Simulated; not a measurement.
The computed numbers are results of PBE, scalar-relativistic (collinear spin) in a plane-wave PAW code at 600 eV, 8×8×8 k-mesh, Gaussian smearing of 0.05 eV; PAW files: the program's generated set soft_2.

A crystal of composition XFe3, relaxed at this level of theory, gives this pattern between 10° and 80°.

Cu Kα1 powder pattern (kinematic, no thermal factors).
```tsv
2θ (°)	relative intensity
21.62	48
30.76	42
37.91	100
44.06	49
49.59	24
54.70	18
64.08	31
68.48	13
72.75	9
76.93	37
```

**Question.** Which lattice and cell does the pattern come from?

**Answer.** Cubic, space group Pm-3m (No. 221), a = 4.107 Å, b = 4.107 Å, c = 4.107 Å, α = 90.00°, β = 90.00°, γ = 90.00°. The line positions fix the lattice at most, not the space group, and lines under 1 % of the strongest aren't listed; this is the group of the computed cell.

A compound XFe3 has these computed properties.

```
Band gap                                              : zero (metallic)
Density of states at the Fermi level                  : 2.9 states/(eV·atom)
Magnetic state                                        : ferromagnetic
Site spin moments                                     : X -0.10; Fe 2.32 μB
Spin moment of the cell                               : 6.48 μB
Bader charges                                         : X 0.80; Fe -0.27 e
f electrons (orthogonalised atomic orbitals)          : X 0.77
Formation energy from the elements (0 K, uncorrected) : 0.75 eV/atom (unstable against the elements)
Bulk modulus (Birch–Murnaghan)                        : 69 GPa
```

Sites: X on 1a, Fe on 3c.

**Question.** Which element is X?
A. Pa
B. Ac
C. Ra
D. Fr

**Answer.** B. X is Ac, so the compound is AcFe3.

This is a trial structure made by placing the elements on a prototype's sites, so it needn't be the stable form.

Scalar-relativistic only: spin–orbit splittings of the heavy atoms' levels are missing. The run wasn't fully tested for a lower electronic state. Site moments are of spin, integrated over atomic spheres. The moments were started parallel, and the real magnetic order may be another.

Cost: 8 of the runs behind this (inputs of 4 atoms) took 20 to 43 s of wall time each (median 26 s), on 2 threads (processor not recorded). The program was a development build.
